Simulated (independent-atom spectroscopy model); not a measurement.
Model calculation of the specular X-ray reflectivity by Parratt recursion with Névot-Croce roughness and Henke factors; no beam divergence or background; θ is the grazing angle of incidence, not 2θ. Photon energy 8047.8 eV (λ = 1.5406 Å).

Question: A film of Ti lies on Si (density 2.33 g/cm³, roughness 0.86 nm). What thickness, density and surface roughness give this curve?

| θ (°) | log₁₀ R |
| --- | --- |
| 0.08 | -0.02 |
| 0.11 | -0.03 |
| 0.14 | -0.04 |
| 0.17 | -0.05 |
| 0.2 | -0.07 |
| 0.23 | -0.09 |
| 0.26 | -0.14 |
| 0.29 | -0.29 |
| 0.32 | -0.91 |
| 0.35 | -0.95 |
| 0.38 | -1.25 |
| 0.41 | -1.78 |
| 0.44 | -1.57 |
| 0.47 | -1.65 |
| 0.5 | -2.12 |
| 0.53 | -2.27 |
| 0.56 | -2.05 |
| 0.59 | -2.15 |
| 0.62 | -2.57 |
| 0.65 | -2.70 |
| 0.68 | -2.47 |
| 0.71 | -2.51 |
| 0.74 | -2.82 |
| 0.77 | -3.08 |
| 0.8 | -2.88 |
| 0.83 | -2.81 |
| 0.86 | -3.01 |
| 0.89 | -3.32 |
| 0.92 | -3.26 |
| 0.95 | -3.12 |
| 0.98 | -3.19 |
| 1.01 | -3.45 |
| 1.04 | -3.58 |
| 1.07 | -3.43 |
| 1.1 | -3.40 |
| 1.13 | -3.56 |
| 1.16 | -3.77 |
| 1.19 | -3.74 |
| 1.22 | -3.64 |
| 1.25 | -3.69 |

Answer: The curve was made with thickness 31.3 nm, density 4.36 g/cm³ and roughness 0.24 nm. In a fit the fringe spacing fixes the thickness, the fringe contrast, and the critical angle where the film's is the higher one, the density, and the decay at high angle the roughness. Three successive clear minima on this grid, from 0.89° to 1.16°, give λ/(2Δsin θ) ≈ 33 nm without a refraction correction.
